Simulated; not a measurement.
Relaxed TiAl3 (D022 type, space group I4/mmm):

```
CELL_PARAMETERS angstrom
     -1.92294     1.92294     4.30997
      1.92294    -1.92294     4.30997
      1.92294     1.92294    -4.30997
ATOMIC_POSITIONS crystal
  Al 0.50000 0.50000 0.00000
  Al 0.75000 0.25000 0.50000
  Al 0.25000 0.75000 0.50000
  Ti 0.00000 0.00000 0.00000
```

In this cell atom 2 (Al, nearest neighbour Al at 2.719 Å; its periodic images, 3.85 Å or more away, move with it) is moved by s along Cartesian [111], unit vector (0.577, 0.577, 0.577); all other atoms and the cell stay fixed.

The numbers are results of PBE (plane waves to 420 eV, PAW, scalar-relativistic), not measurements. k mesh 14×14×14 (Γ-centred), Fermi-Dirac smearing 0.05 eV. E stands for the smeared free energy. With partly filled bands, energies and forces of such displacements shift with the k mesh and the smearing. TiAl3 is run without spin polarisation. TiAl3 was relaxed with its symmetry unable to fall. The zero of ΔE is the undisplaced structure. The last digit holds for this mesh only.

| s (Å) | ΔE (meV/cell) |
|---|---|
| -0.270 | withheld |
| -0.216 | 158.1 |
| -0.162 | 87.8 |
| -0.108 | 38.7 |
| -0.054 | 9.6 |
| 0.000 | 0.0 |
| 0.054 | 9.6 |
| 0.108 | 38.7 |
| 0.162 | 87.8 |
| 0.216 | 158.1 |
| 0.270 | withheld |

Task: Fit an even polynomial form (powers 2, 4) to the given rows and predict ΔE at s = 0.270.

Result: Least squares on the 9 given rows: ΔE = (3292)·s² + (2080)·s⁴, in meV/cell with s in Å; root-mean-square residual 0.02 meV/cell. At 0.270 the fit gives 251.0 meV/cell; the calculation gives 250.8 meV/cell, so the extrapolation is off by 0.2 (+0.1 %). The quadratic term alone would give 240.0 meV/cell.

(A displaced cell: forces are minus the slopes of the energy, force constants its curvatures, and phonons follow from these.)
